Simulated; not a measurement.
**ZrTi3C4 and its competing phases**

These are results of an electronic-structure code, DFT PBE, scalar-relativistic, plane waves, PAW, not measurements. All cells share a 420 eV cutoff and Γ-centred k meshes spaced at most about 0.3 Å⁻¹ (about 0.25 or finer for metals, 2π included). No spin polarisation.

The zero of energy is the elements' standard structures at the same level; no fitted shifts are applied.

Temperature and zero-point effects are left out. The reference form of C is held partly by dispersion forces, which this level lacks.

The competitors are the elements and 10 reference phases of this chemical system (from databases or known types, among them Ti2C, Ti3C2, Ti8C5, TiC, Zr10C9, ZrC, ZrTi, ZrTi2), relaxed at the same level; other known phases may be missing.

The candidate was reached from: Zr and Ti ordered on rock salt sites.

```cif
data_structure
_symmetry_space_group_name_H-M 'Pmmm'
_symmetry_Int_Tables_number 47
_cell_length_a 3.1379
_cell_length_b 4.4471
_cell_length_c 6.2747
_cell_angle_alpha 90.000
_cell_angle_beta 90.000
_cell_angle_gamma 90.000
_cell_volume 87.56
loop_
_atom_site_label
_atom_site_type_symbol
_atom_site_symmetry_multiplicity
_atom_site_Wyckoff_symbol
_atom_site_fract_x
_atom_site_fract_y
_atom_site_fract_z
_atom_site_occupancy
Zr1 Zr 1 h 0.50000 0.50000 0.50000 1
Ti1 Ti 2 q 0.00000 0.00000 0.24413 1
Ti2 Ti 1 f 0.50000 0.50000 0.00000 1
C1 C 2 r 0.00000 0.50000 0.76284 1
C2 C 1 b 0.50000 0.00000 0.00000 1
C3 C 1 d 0.50000 0.00000 0.50000 1
```

The lowest competing mixture at this composition:

| phase | space group | source | share of atoms | ΔE_f (eV/atom) |
| --- | --- | --- | --- | --- |
| TiC | Fm-3m (No. 225) | textbook type | 0.7500 | -0.831 |
| ZrC | Fm-3m (No. 225) | textbook type | 0.2500 | -0.858 |

Question: What are the hull's energy here, the candidate's formation energy and its margin?

Answer: The hull lies at -0.838 eV/atom, the weighted sum of the last column. The candidate has -0.777 eV/atom, which is 61 meV/atom above it. The candidate matches no cell in the subsets of the Crystallography Open Database and the Materials Project at hand. It is metastable at best. Checks: no imaginary mode on a 2×2×1 q mesh.
